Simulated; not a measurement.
# K₂SnHgSe₄ squeezed and stretched

A database entry relaxed whole under r2SCAN (I-42m):

```
K Sn Hg Se
1.0
    -4.05914    4.05914    3.52625
     4.05914   -4.05914    3.52625
     4.05914    4.05914   -3.52625
K Sn Hg Se
2 1 1 4
Direct
  0.50000 0.00000 0.50000
  0.00000 0.50000 0.50000
  0.50000 0.50000 0.00000
  0.00000 0.00000 0.00000
  0.55938 0.55938 0.65700
  0.44062 0.09762 0.00000
  0.90238 0.90238 0.34300
  0.09762 0.44062 0.00000
```

The cell was scaled uniformly, its shape held, and the atoms relaxed at each volume with plane-wave PAW DFT (r2SCAN, 500 eV, 6×6×6 Γ-centred mesh, fermi-dirac occupations of width 0.020 eV; no spin, no spin-orbit coupling). One row is withheld.

```
volume (Å³/atom)  energy over the lowest (meV/atom)  pressure (GPa)
          27.307                                8.6            1.66
          27.888                                3.7            1.03
          28.469                                0.9            0.49
          29.050                                0.0           -0.01
          29.631                                0.8           -0.43
          30.212                                  ?               ?
          30.793                                6.6           -1.15
```

Task: Fit the pressures of the other rows to the third-order Birch-Murnaghan form.

Result: With f = [(V₀/V)^(2/3) − 1]/2 and P = 3B₀f(1 + 2f)^(5/2)[1 + 3(B₀′ − 4)f/2], least squares gives V₀ = 29.05 Å³ an atom, B₀ = 22.9 GPa and B₀′ = 5.2; the rows miss the fit by less than 0.01 GPa. The slope of the energies differs from these pressures by less than 0.05 GPa.

Task: What does the withheld row hold?

Result: The fit gives -0.81 GPa at 30.212 Å³; the run gave -0.81 GPa and 3.0 meV an atom.

Caveats: the shape of the cell was held, so B₀ is an upper bound where the axes differ in stiffness; 0 K, fixed nuclei; the symmetry was kept, and this need not be the phase that is stable at 0 K; one mesh for all volumes; pressure is positive in compression.

Cost: 8 timed runs behind this (inputs of 8 atoms) took 2.6 to 4.3 min of wall time each (median 4 min), on 2 threads of Arm Neoverse V2. Launch command: `dft run input.yaml --threads 2 --pin off --max-ram 5632MiB --backend cpu --events-out ev --progress --plain --runs-dir out`. The hosts were shared with other jobs. The program was a development build.
